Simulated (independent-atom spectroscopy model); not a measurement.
Simulated: angle-resolved photoelectron peak ratio of a uniform film on a substrate, with effective attenuation lengths from TPP-2M inelastic mean free paths (nominal band gaps) corrected for elastic scattering by the single-scattering albedo, Dirac-Hartree-Slater cross sections, magic-angle geometry in the dipole approximation. Angles are from the surface normal. Film Cu (8.17 g/cm³) on InP (4.81 g/cm³), photon energy 1486.7 eV, peaks Cu 2p3/2 (film) and In 3d5/2 (substrate).

Attenuation lengths: 0.783 nm for the film peak in the film, 1.32 nm for the substrate peak in the film and 1.98 nm in the substrate.

**Question.** The model is R = R∞·[1 − exp(−d/(L_f cos θ))]/exp(−d/(L_s cos θ)), with L_f and L_s the lengths of the film and substrate peaks in the film, and R∞ = 1.960 the ratio of the two bulk signals. How thick is the film?

```tsv
emission angle (°)	film/substrate ratio
0	10.6
10	10.9
20	12.0
30	14.2
40	18.7
45	22.7
50	29.2
55	40.7
```

**Answer.** d = 2.3 nm. At normal emission 1 − exp(−d/L_f) = 0.947 and exp(−d/L_s) = 0.175, which gives R ≈ 10.6.
